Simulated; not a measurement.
Mg2Ge (anti-fluorite, Fm-3m) at seven volumes, the unnamed program at the HSE06 level (PAW), scaled uniformly. One row is withheld.

```json
[
 {"V (Å³/atom)": "19.698", "P (GPa)": "6.24", "gap on the k-mesh (eV)": "0.44"},
 {"V (Å³/atom)": "20.348", "P (GPa)": "3.83", "gap on the k-mesh (eV)": "0.47"},
 {"V (Å³/atom)": "20.997", "P (GPa)": "1.77", "gap on the k-mesh (eV)": "0.49"},
 {"V (Å³/atom)": "21.646", "P (GPa)": "-0.01", "gap on the k-mesh (eV)": "0.52"},
 {"V (Å³/atom)": "22.296", "P (GPa)": "-1.53", "gap on the k-mesh (eV)": "0.54"},
 {"V (Å³/atom)": "22.945", "P (GPa)": "?", "gap on the k-mesh (eV)": "?"},
 {"V (Å³/atom)": "23.595", "P (GPa)": "-3.97", "gap on the k-mesh (eV)": "0.57"}
]
```

### Question
Fit the shown pressures and predict the withheld one.

### Answer
P = (3/2)B₀(x^(7/2) − x^(5/2))[1 + (3/4)(B′ − 4)(x − 1)] with x = (V₀/V)^(2/3). Least squares on the six rows gives V₀ = 21.644 Å³/atom, B₀ = 54.8 GPa, B′ = 4.04. At V = 22.945, x = 0.9618 and P = -2.84 GPa. The run itself gave -2.84 GPa.

### Question
Do the same for the gap.

### Answer
A parabola in y = ln(V/V₀) gives E_g = 0.52 + (0.7)y + (-1)y² eV; at y = 0.0584 that is 0.56 eV. The run gave 0.55 eV.

Symmetry was held in the HSE06 relaxation. Scalar-relativistic: spin–orbit coupling is off unless named, which matters more the heavier the elements.

Potentials: the later of the program's two PAW sets.
